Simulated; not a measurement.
A starting guess for HfO2:

```yaml
crystal:
  lattice:
    - [5.15010, 0.00000, 0.00000]
    - [0.00000, 5.18520, 0.00000]
    - [-0.83085, 0.00000, 5.27679]
  atoms:
    - { symbol: Hf, position: [0.28000, 0.04920, 0.21700] }
    - { symbol: Hf, position: [0.72000, 0.54920, 0.28300] }
    - { symbol: Hf, position: [0.72000, 0.95080, 0.78300] }
    - { symbol: Hf, position: [0.28000, 0.45080, 0.71700] }
    - { symbol: O, position: [0.06930, 0.32650, 0.34290] }
    - { symbol: O, position: [0.93070, 0.82650, 0.15710] }
    - { symbol: O, position: [0.93070, 0.67350, 0.65710] }
    - { symbol: O, position: [0.06930, 0.17350, 0.84290] }
    - { symbol: O, position: [0.46070, 0.74890, 0.48880] }
    - { symbol: O, position: [0.53930, 0.24890, 0.01120] }
    - { symbol: O, position: [0.53930, 0.25110, 0.51120] }
    - { symbol: O, position: [0.46070, 0.75110, 0.98880] }
```

### Question
What pressure and largest force component does DFT-PBEsol with PAW potentials find here?

### Answer
-4.3 GPa and 0.89 eV/Å.

### Question
Cell and atoms are relaxed under the start's symmetry. What changes?

### Answer
The volume shrinks by 2.7 % and the energy changes by -40 meV/atom; space group P2_1/c. Structure at the end of this first relaxation, on a coarse k-mesh:
```yaml
crystal:
  lattice:
    - [5.09584, 0.00000, -0.02860]
    - [0.00000, 5.17687, 0.00000]
    - [-0.85141, 0.00000, 5.20171]
  atoms:
    - { symbol: Hf, position: [0.27715, 0.04294, 0.20819] }
    - { symbol: Hf, position: [0.72285, 0.54294, 0.29181] }
    - { symbol: Hf, position: [0.72285, 0.95706, 0.79181] }
    - { symbol: Hf, position: [0.27715, 0.45706, 0.70819] }
    - { symbol: O, position: [0.07122, 0.33730, 0.34092] }
    - { symbol: O, position: [0.92878, 0.83730, 0.15908] }
    - { symbol: O, position: [0.92878, 0.66270, 0.65908] }
    - { symbol: O, position: [0.07122, 0.16270, 0.84092] }
    - { symbol: O, position: [0.44713, 0.75818, 0.48001] }
    - { symbol: O, position: [0.55287, 0.25818, 0.01999] }
    - { symbol: O, position: [0.55287, 0.24182, 0.51999] }
    - { symbol: O, position: [0.44713, 0.74182, 0.98001] }
```

The PBEsol relaxation kept the symmetry of its start. No spin polarisation was allowed. Scalar-relativistic: spin–orbit coupling is off unless named, which matters more the heavier the elements.

Potentials: the later of the program's two PAW sets.
